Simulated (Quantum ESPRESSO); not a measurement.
```
CELL_PARAMETERS angstrom
      4.27611     0.00000     0.00000
      0.00000     4.27611     0.00000
      0.00000     0.00000     8.97880
ATOMIC_POSITIONS crystal
  Sr 0.50000 0.00000 0.14782
  Sr 0.00000 0.50000 0.85218
  I  0.50000 0.00000 0.67336
  I  0.00000 0.50000 0.32664
  F  0.50000 0.50000 0.00000
  F  0.00000 0.00000 0.00000
```
Geometry: a computed entry of the Materials Project; it was not checked against measured cells. It is SrIF in P4/nmm; whether this form has been observed was not checked. Stability against distortions was not tested. The layers lie 3.1 Å apart; this gap hangs on dispersion, and neither it nor the stacking was checked against the measured crystal.

A lattice sum over point charges, one formal value an element (Sr +2, I -1, F -1), with no Sternheimer factor, costs far less than a self-consistent run. Taken along the main axis of each site's self-consistent tensor, it gives:

```
site             V along that axis, point charges (a.u.)
---------------  ---------------------------------------
Sr (atoms 1, 2)                                   -0.001
I (atoms 3, 4)                                    -0.004
F (atoms 5, 6)                                    -0.009
```

How do the values of the PAW reconstruction of the field gradient on a scalar-relativistic PBE ground state (a modified build of Quantum ESPRESSO, JTH datasets) compare?


```json
[
 {"site": "Sr", "Vzz, PAW (a.u.)": "0.376", "PAW over point charges": "–"},
 {"site": "I", "Vzz, PAW (a.u.)": "-0.617", "PAW over point charges": "150"},
 {"site": "F", "Vzz, PAW (a.u.)": "-0.040", "PAW over point charges": "4.4"}
]
```
  Cores are frozen. Against all-electron runs on small test molecules, this scheme's |Vzz| missed by −6 to +4 % (−29 % in KF) on F. Sr, I had no test against all-electron runs. Spin–orbit coupling is left out, a limit on I.
